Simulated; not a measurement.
**Frozen-phonon scan for Ca3SnO (anti-perovskite)**

Relaxed Ca3SnO (anti-perovskite):

```
CELL_PARAMETERS angstrom
      9.41156     0.00000     0.00000
      4.70578     4.70578     0.00000
      4.70578     0.00000     4.70578
ATOMIC_POSITIONS crystal
  Ca 0.00000 0.00000 0.50000
  Ca 0.50000 0.00000 0.50000
  Ca 0.50000 0.50000 0.50000
  Ca 0.00000 0.50000 0.50000
  Ca 0.00000 0.50000 0.00000
  Ca 0.50000 0.50000 0.00000
  Sn 0.00000 0.00000 0.00000
  Sn 0.50000 0.00000 0.00000
  O  0.75000 0.50000 0.50000
  O  0.25000 0.50000 0.50000
```

A phonon eigenvector at R = (0.5, 0.5, 0.5) is frozen into this cell: atom i moves by Q times the vector below, so Q is the largest atomic displacement, in Å. The cell is held. It is one choice among 2 degenerate patterns. (q is in reciprocal vectors of the primitive cell; the cell shown is doubled to hold the pattern.)

```json
[
 {"atom": "Ca1", "x": "0.000", "y": "-0.646", "z": "0.000"},
 {"atom": "Ca2", "x": "0.000", "y": "0.646", "z": "0.000"},
 {"atom": "Ca3", "x": "-0.354", "y": "0.000", "z": "0.000"},
 {"atom": "Ca4", "x": "0.354", "y": "0.000", "z": "0.000"},
 {"atom": "Ca5", "x": "0.000", "y": "0.000", "z": "1.000"},
 {"atom": "Ca6", "x": "0.000", "y": "0.000", "z": "-1.000"}
]
```

Atoms not listed stay in place.

Method: LDA (plane waves to 420 eV, PAW, scalar-relativistic). k mesh 10×10×10 (Γ-centred), Fermi-Dirac smearing 0.05 eV. The energy includes the smearing's −TS. With partly filled bands, energies and forces of such displacements shift with the k mesh and the smearing. At this level the bands of Ca3SnO touch or barely overlap. Ca3SnO was relaxed with its symmetry unable to fall. ΔE is measured from the undisplaced structure.

```json
[
 {"Q (Å)": "-0.100", "ΔE (meV/cell)": "76", "−dE/dQ from forces (eV/Å)": "1.551"},
 {"Q (Å)": "-0.083", "ΔE (meV/cell)": "52", "−dE/dQ from forces (eV/Å)": "1.276"},
 {"Q (Å)": "-0.067", "ΔE (meV/cell)": "33", "−dE/dQ from forces (eV/Å)": "1.011"},
 {"Q (Å)": "-0.050", "ΔE (meV/cell)": "19", "−dE/dQ from forces (eV/Å)": "0.752"},
 {"Q (Å)": "-0.033", "ΔE (meV/cell)": "8", "−dE/dQ from forces (eV/Å)": "0.499"},
 {"Q (Å)": "-0.017", "ΔE (meV/cell)": "2", "−dE/dQ from forces (eV/Å)": "0.248"},
 {"Q (Å)": "0.000", "ΔE (meV/cell)": "0", "−dE/dQ from forces (eV/Å)": "0.000"},
 {"Q (Å)": "0.017", "ΔE (meV/cell)": "2", "−dE/dQ from forces (eV/Å)": "-0.248"},
 {"Q (Å)": "0.033", "ΔE (meV/cell)": "8", "−dE/dQ from forces (eV/Å)": "-0.499"},
 {"Q (Å)": "0.050", "ΔE (meV/cell)": "19", "−dE/dQ from forces (eV/Å)": "-0.752"},
 {"Q (Å)": "0.067", "ΔE (meV/cell)": "33", "−dE/dQ from forces (eV/Å)": "-1.011"},
 {"Q (Å)": "0.083", "ΔE (meV/cell)": "52", "−dE/dQ from forces (eV/Å)": "-1.276"},
 {"Q (Å)": "0.100", "ΔE (meV/cell)": "76", "−dE/dQ from forces (eV/Å)": "-1.551"}
]
```

Read from the data:

```
Item                                                                                                                 Result
-----------------------------------------------------------  --------------------------------------------------------------
Energy at Q = 0.100 Å                                                                                           76 meV/cell
Space group of the distorted cell                                                         Fmmm (No. 69), lowered from Pm-3m
Symmetry of the curve                                                                         even: the same for both signs
Shape of the curve                                           a single well with its minimum at or next to zero displacement
Harmonic wavenumber from the curvature (finite differences)                                                        181 cm⁻¹
Wavenumber by perturbation theory (DFPT, on another k mesh)                                                        181 cm⁻¹
```

(For displaced atoms, the force is minus the slope of the energy, and its curvature is a force constant, which sets phonon frequencies.)
